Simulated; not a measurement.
Vacancy on the Os site of ThOs₂Si₂ in the ThCr2Si2-type structure

Level of theory: DFT, PBEsol, scalar-relativistic, no spin polarisation; plane waves to 420 eV with PAW datasets, 4×4×4 k-mesh, Gaussian smearing of 0.05 eV. The datasets are the program's generated set soft_2.

The start was a prototype's sites filled with these elements; the Crystallography Open Database holds the compound in this structure.

One Os atom is removed from a 2×1×2 supercell (20 sites) at the volume of the relaxed crystal; the cell stays neutral and its atoms are relaxed. The perfect supercell:

```
CELL_PARAMETERS angstrom
-4.18930 4.18930 9.73267
2.09465 -2.09465 4.86633
4.18930 4.18930 -9.73267
ATOMIC_POSITIONS crystal
Th 0.00000 0.00000 0.00000
Os 0.37500 0.25000 0.25000
Os 0.12500 0.75000 0.25000
Si 0.18505 0.37010 0.00000
Si 0.31495 0.62990 0.00000
Th 0.00000 0.00000 0.50000
Os 0.37500 0.25000 0.75000
Os 0.12500 0.75000 0.75000
Si 0.18505 0.37010 0.50000
Si 0.31495 0.62990 0.50000
Th 0.50000 0.00000 0.00000
Os 0.87500 0.25000 0.25000
Os 0.62500 0.75000 0.25000
Si 0.68505 0.37010 0.00000
Si 0.81495 0.62990 0.00000
Th 0.50000 0.00000 0.50000
Os 0.87500 0.25000 0.75000
Os 0.62500 0.75000 0.75000
Si 0.68505 0.37010 0.50000
Si 0.81495 0.62990 0.50000
```

Q: What does it cost to form the vacancy, with the atom put into elemental Os in its standard state?

A: 2.06 eV. So small a cell and so coarse a mesh can leave errors of tenths of an eV, and no corrections are included. The vacancy's nearest images are 5.7 Å away.

The relaxed cell with the vacancy (pressure -1.8 GPa against 0.1 GPa without it; gap zero (metallic) against zero (metallic)):

```
CELL_PARAMETERS angstrom
-4.18930 4.18930 9.73267
2.09465 -2.09465 4.86633
4.18930 4.18930 -9.73267
ATOMIC_POSITIONS crystal
Th 0.00148 0.99761 0.99614
Os 0.12144 0.75266 0.24973
Si 0.19100 0.36276 0.01387
Si 0.32287 0.66498 0.01387
Th 0.00395 0.00791 0.50791
Os 0.37330 0.24755 0.75006
Os 0.12287 0.74574 0.74574
Si 0.18603 0.36932 0.49741
Si 0.32123 0.61849 0.48977
Th 0.49466 0.99467 0.99614
Os 0.87535 0.25069 0.25069
Os 0.62829 0.74680 0.24973
Si 0.68638 0.36908 0.99885
Si 0.81247 0.62861 0.99885
Th 0.50008 0.00016 0.50016
Os 0.87676 0.25257 0.75006
Os 0.62691 0.75381 0.75381
Si 0.66854 0.36106 0.48977
Si 0.81139 0.62551 0.49741
```

A hop into the vacancy was tried too, but its band gave no sound barrier (unconverged, held by symmetry or too near the vacancy's images), so it is left out.

These numbers lack spin–orbit coupling. The k-mesh is coarse, so small energy differences aren't converged.

Time and hardware: 3 timed runs behind this (inputs of 19 to 20 atoms) took 6.7 s to 28 min of wall time each, on 8 threads of Arm Neoverse V2. For example: PBEsol single point (20 atoms), 6.7 s; PBEsol relaxation (19 atoms), 86 s. Launch command: `dft run input.yaml --threads 8 --pin off --max-ram 12288MiB --backend cpu --events-out ev --progress --plain --runs-dir out`. This isn't a like-for-like benchmark. The hosts were shared, so the times are rough. The program was a development build.
